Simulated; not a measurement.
LaGaO3 in space group R-3c (No. 167; La on 6a, Ga on 6b, O on 18e) under volume change, plane-wave PAW PBEsol, shape and atoms relaxed at each volume.

```json
[
 {"V (Å³/atom)": "10.635", "E − E(relaxed) (meV/atom)": "…", "P (GPa)": "…", "gap on the k-mesh (eV)": "4.40"},
 {"V (Å³/atom)": "10.986", "E − E(relaxed) (meV/atom)": "26.6", "P (GPa)": "12.93", "gap on the k-mesh (eV)": "4.38"},
 {"V (Å³/atom)": "11.336", "E − E(relaxed) (meV/atom)": "6.3", "P (GPa)": "5.91", "gap on the k-mesh (eV)": "4.03"},
 {"V (Å³/atom)": "11.687", "E − E(relaxed) (meV/atom)": "0.0", "P (GPa)": "-0.01", "gap on the k-mesh (eV)": "3.70"},
 {"V (Å³/atom)": "12.037", "E − E(relaxed) (meV/atom)": "5.6", "P (GPa)": "-5.00", "gap on the k-mesh (eV)": "3.40"},
 {"V (Å³/atom)": "12.388", "E − E(relaxed) (meV/atom)": "…", "P (GPa)": "…", "gap on the k-mesh (eV)": "…"},
 {"V (Å³/atom)": "12.739", "E − E(relaxed) (meV/atom)": "45.4", "P (GPa)": "-12.73", "gap on the k-mesh (eV)": "2.84"}
]
```

Problem. Fill in the missing entries.

Solution. 
- 10.635, E − E(relaxed) (meV/atom): 63.7
- 10.635, P (GPa): 21.20
- 12.388, E − E(relaxed) (meV/atom): 21.3
- 12.388, P (GPa): -9.19
- 12.388, gap on the k-mesh (eV): 3.11

Problem. What does a third-order Birch–Murnaghan fit give for V₀, B₀ and B′?

Solution. V₀ = 11.69 Å³/atom, B₀ = 181 GPa, B′ = 4.7.

The workflow started from a Materials Project entry (that database holds measured and hypothetical structures alike); the Crystallography Open Database files this formula in space group No. 167, but the cells were not matched. Whether it is the stable phase at ambient conditions was not checked. Symmetry was held in the PBEsol relaxation; phonons show weakly imaginary modes. Scalar-relativistic: spin–orbit coupling is off unless named, which matters more the heavier the elements.

Potentials: the later of the program's two PAW sets.
